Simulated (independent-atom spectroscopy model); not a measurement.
Calculated: refractive index n = 1 − δ + i β from Henke atomic scattering factors, independent atoms; the tables cover 30 eV to 30 keV.

The intended calculation: PrNi₅Sn, density 8.833 g/cm³, photon energy 12398.4 eV.

Q: The run returned δ = 1.076e-06 and β = 7.810e-08. What was wrong with the input?

A: The density was typed ten times too small, and δ and β scale with it. The sound input gives δ = 1.076e-05 and β = 7.810e-07. The typed input was:

```yaml
formula: PrNi5Sn
density: 0.8833   # g/cm3
photon_energy: 12398.4   # eV
```
